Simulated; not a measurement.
AlOs (CsCl type, space group No. 221) at seven volumes, DFT-PBEsol with PAW potentials, scaled uniformly. One row is withheld.

| V (Å³/atom) | P (GPa) |
|---|---|
| 12.195 | 29.16 |
| 12.597 | ? |
| 12.999 | 8.19 |
| 13.401 | 0.00 |
| 13.803 | -6.96 |
| 14.205 | -12.88 |
| 14.607 | -17.91 |

### Question
Fit the shown pressures and predict the withheld one.

### Answer
P = (3/2)B₀(x^(7/2) − x^(5/2))[1 + (3/4)(B′ − 4)(x − 1)] with x = (V₀/V)^(2/3). Least squares on the six rows gives V₀ = 13.401 Å³/atom, B₀ = 251 GPa, B′ = 4.40. At V = 12.597, x = 1.0421 and P = 17.80 GPa. The run itself gave 17.82 GPa.

Space group Pm-3m (CsCl type). The first step of the workflow began from a Materials Project structure, measured or hypothetical; the Crystallography Open Database copy checked does not list it. Its standing as an ambient phase is unchecked. The PBEsol relaxation kept the symmetry of its start; of distortions, only those at the zone centre were tested. No spin polarisation was allowed. Scalar-relativistic: spin–orbit coupling is off unless named, which matters more the heavier the elements.

Potentials: the later of the program's two PAW sets.
